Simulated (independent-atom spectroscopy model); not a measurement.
## X-ray reflectivity of V / SiC

Simulated: specular X-ray reflectivity by Parratt recursion with Névot-Croce roughness and Henke factors; no beam divergence or background; θ is the grazing angle of incidence, not 2θ. Photon energy 6930.3 eV; layers from the top.

```tsv
layer	density (g/cm³)	thickness (nm)	roughness of its top (nm)
V	5.51	17.1	0.72
SiC	3.21	substrate	0.89
```

```
θ (°)  log₁₀ R
  0.1    -0.03
 0.15    -0.05
  0.2    -0.07
 0.25    -0.10
  0.3    -0.15
 0.35    -0.29
  0.4    -0.59
 0.45    -1.21
  0.5    -1.66
 0.55    -1.59
  0.6    -1.72
 0.65    -2.08
  0.7    -2.55
 0.75    -2.60
  0.8    -2.49
 0.85    -2.56
  0.9    -2.81
 0.95    -3.20
    1    -3.39
 1.05    -3.27
  1.1    -3.24
 1.15    -3.37
  1.2    -3.66
 1.25    -3.98
  1.3    -4.02
 1.35    -3.92
  1.4    -3.94
 1.45    -4.10
  1.5    -4.39
 1.55    -4.63
  1.6    -4.63
 1.65    -4.57
  1.7    -4.62
 1.75    -4.80
  1.8    -5.06
 1.85    -5.25
  1.9    -5.26
 1.95    -5.24
    2    -5.31
 2.05    -5.49
```

The reflectivity stays below one half from 0.4° on. Away from its ends the grid shows 5 minima deeper than 0.02 in log₁₀ R, and log₁₀ R is -5.5 at 2.05°.
